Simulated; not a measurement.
**Formation energy of CsCl-type ThPb**

Computed with an electronic-structure code (plane waves, PAW, 420 eV cutoff): LDA, scalar-relativistic, no spin polarisation, 8×8×8 k-mesh, Gaussian smearing of 0.05 eV. The datasets are the program's generated set soft_2.

This is a trial structure; measured cells of the compound in the Crystallography Open Database are in space group I41/amd.

Symmetry: Pm-3m, No. 221, cubic system. Conventional cell: a = 3.851 Å, b = 3.851 Å, c = 3.851 Å, α = 90.00°, β = 90.00°, γ = 90.00°. Around Th (site symmetry m-3m) lie 8 Pb at 3.34 Å. Pb (site symmetry m-3m) has 8 Th at 3.34 Å as nearest neighbours. (Neighbours are counted to 15 % beyond the shortest distance.)

The elements were computed in their standard states with the same datasets, cutoff and functional (metals past bismuth relaxed, though not below 94.5 % of their measured volumes, the rest of the way estimated from pressure and bulk modulus). Total energies depend on the potentials used, so only differences within one code and one set of settings carry meaning.

Energy of the relaxed cell (2 atoms, smearing extrapolated to zero): -24475.196 eV. Elements, in eV/atom: Th -12872.385, Pb -11602.358.

What is the formation energy?

[-24475.196 − (1 × -12872.385 + 1 × -11602.358)] / 2 = -0.23 eV/atom, or -22 kJ per mole of atoms.

The value is for 0 K, without zero-point energy. A negative value shows stability against the elements alone, not against other compounds or structures.

No spin–orbit coupling, a notable omission for heavy elements. A displaced or strained copy of the relaxed cell lay 2.1 meV/atom lower, so the structure isn't a true minimum at this level, unless the mesh, which matters in a metal, makes it so.

Run times: 6 of the runs behind this (LDA single point; inputs of 2 atoms) took 1.2 to 3.5 s of wall time each (median 1.3 s), on 4 threads (processor not recorded). The program was a development build.
